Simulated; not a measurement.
All numbers below come from DFT PBE, scalar-relativistic, plane waves, PAW. Settings: cutoff 420 eV, Γ-centred meshes no coarser than 0.19 Å⁻¹ for metals and 0.3 Å⁻¹ for insulators (2π included), Gaussian smearing.

These are static lattice energies at zero pressure. The comparison covers the computed candidates alone. For metals, differences of a few meV/atom aren't resolved. Spin–orbit coupling is left out. Magnetic atoms first started from parallel or listed moments, and other orders weren't tried. The functional can misorder magnetic and non-magnetic phases.

**Question.** Which is lower for Ni₃Hg, the BiF3 (D0_3) or the Ni3Sn (D0_19) structure, and by how much?

**Answer.** The Ni3Sn (D0_19) structure, by 56 meV/atom. It takes 13.3 Å³/atom against 13.3.

**Question.** Which is lower for Ni₃Hg, the Ni3Sn (D0_19) or the Cu3Au (L1_2) structure, and by how much?

**Answer.** The Ni3Sn (D0_19) structure, by 20 meV/atom. It takes 13.3 Å³/atom against 13.2.

**Question.** Which is lower for Ni₃Hg, the BiF3 (D0_3) or the Cu3Au (L1_2) structure, and by how much?

**Answer.** The Cu3Au (L1_2) structure, by 37 meV/atom. It takes 13.2 Å³/atom against 13.3.

Time and hardware: 5 of the runs behind this (PBE cell relaxation) took 47 s to 16 min of wall time each (median 2 min), on one thread of Arm Neoverse N1 or Arm Neoverse V2 (where recorded). Some hosts were shared, and the program was a development build.
